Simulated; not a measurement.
SrAl2H2:
Space group P-3m1 (No. 164); a = b = 4.5369 Å, c = 4.7066 Å, α = β = 90.00°, γ = 120.00°

```tsv
atom	site	symmetry	x	y	z
H	2d	3m.	0.3333	0.6667	0.0965
Al	2d	3m.	0.3333	0.6667	0.4617
Sr	1a	-3m.	0.0000	0.0000	0.0000
```

Relaxed at zero pressure with PBE in a plane-wave PAW code.

The volume is lowered by 3 % and shape and atoms relax at that volume. What pressure results, and how do the axes share the change?

1.2 GPa; a -0.5 %, b -0.5 %, c -1.9 %; the energy rises by 2 meV/atom.

Give the new structure.


Space group P-3m1 (No. 164); a = 4.512 Å, b = 4.512 Å, c = 4.615 Å, α = 90.00°, β = 90.00°, γ = 120.00°

```json
[
 {"atom": "H", "site": "2d", "symmetry": "3m.", "x": "0.3333", "y": "0.6667", "z": "0.0902"},
 {"atom": "Al", "site": "2d", "symmetry": "3m.", "x": "0.3333", "y": "0.6667", "z": "0.4623"},
 {"atom": "Sr", "site": "1a", "symmetry": "-3m.", "x": "0.0000", "y": "0.0000", "z": "0.0000"}
]
```

The phase is kept; no other phase was compared at this pressure.

The workflow started from an entry of the Crystallography Open Database (COD). Whether it is the stable phase at ambient conditions was not checked. The cell was relaxed with PBE under the symmetry of its start; its stability against distortions is not shown here.

Potentials: the later of the program's two PAW sets.
